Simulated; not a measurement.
TePt:
Space group Pm-3m (No. 221); a = b = c = 3.392 Å, α = β = γ = 90.00°

```
atom  site  symmetry       x       y       z
----  ----  --------  ------  ------  ------
Pt      1a      m-3m  0.0000  0.0000  0.0000
Te      1b      m-3m  0.5000  0.5000  0.5000
```

Relaxed with PBEsol.

Question: Decompose the optical modes at the zone centre into irreducible representations, and say which are infrared and Raman allowed.

Answer: Point group m-3m: Γ_opt = T1u. Infrared: T1u. Raman: none.

Question: Assign frequencies (DFPT, plane-wave PAW PBEsol).

Answer: T1u 42 cm⁻¹.

The start of the workflow was typed in or built on a structure type; neither database checked (COD, Materials Project) lists it. COD files the formula under space group No. 166, 194. Its standing as an ambient phase is unchecked. Symmetry was held in the PBEsol relaxation; its stability against distortions is not shown here. The run is not spin-polarised. As this level gives no gap, phonon frequencies hold no LO–TO term and depend on the k-mesh and smearing (Fermi–Dirac, 0.1 eV here). Spin–orbit coupling is left out wherever it is not named.

Potentials: the earlier of the program's two PAW sets. The files were generated under PBE; for other functionals the program regenerates the frozen cores, and for LDA and PBEsol the local potential too.
